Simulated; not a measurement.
Given:

Fe8N:
```cif
data_Fe8N
_chemical_formula_sum 'Fe8 N1'
_space_group_name_H-M_alt 'P 1'
_space_group_IT_number 1
_cell_length_a 5.08654
_cell_length_b 5.08654
_cell_length_c 5.08654
_cell_angle_alpha 111.646
_cell_angle_beta 111.646
_cell_angle_gamma 105.203
loop_
_space_group_symop_operation_xyz
  'x, y, z'
loop_
_atom_site_label
_atom_site_type_symbol
_atom_site_fract_x
_atom_site_fract_y
_atom_site_fract_z
_atom_site_occupancy
Fe1 Fe 0.25000 0.75000 0.50000 1
Fe2 Fe 0.75000 0.25000 0.50000 1
Fe3 Fe 0.29808 0.29808 0.00000 1
Fe4 Fe 0.70192 0.70192 0.00000 1
Fe5 Fe 0.24116 0.24116 0.48232 1
Fe6 Fe 0.75884 0.75884 0.51768 1
Fe7 Fe 0.24116 0.75884 0.00000 1
Fe8 Fe 0.75884 0.24116 0.00000 1
N1 N 0.00000 0.00000 0.00000 1
```
The run is spin-polarised.

This is the r²SCAN-relaxed structure.

All from the unnamed program at the r²SCAN level (PAW), unless another level is named. Predict the magnetic order.

ferromagnetic.

Give the Bader charges.

Fe +0.12 to +0.23, N -1.46 e.

Space group I4/mmm. The first step of the workflow began from a Materials Project structure, measured or hypothetical; the Crystallography Open Database copy checked does not list it. Whether it is the stable phase at ambient conditions was not checked. Symmetry was held in the r²SCAN relaxation; whether a distortion lowers the energy is not shown. The final state is ferromagnetic, chosen from 3 collinear starts compared on coarse meshes (ties went to the first, and starts can fall back to one state), not a proven ground state. Other orbital occupations within this spin state were not tried. No Hubbard U is applied. For itinerant 3d metals, meta-GGAs of the SCAN family and hybrids are commonly reported to give too large moments.

Potentials: the later of the program's two PAW sets.
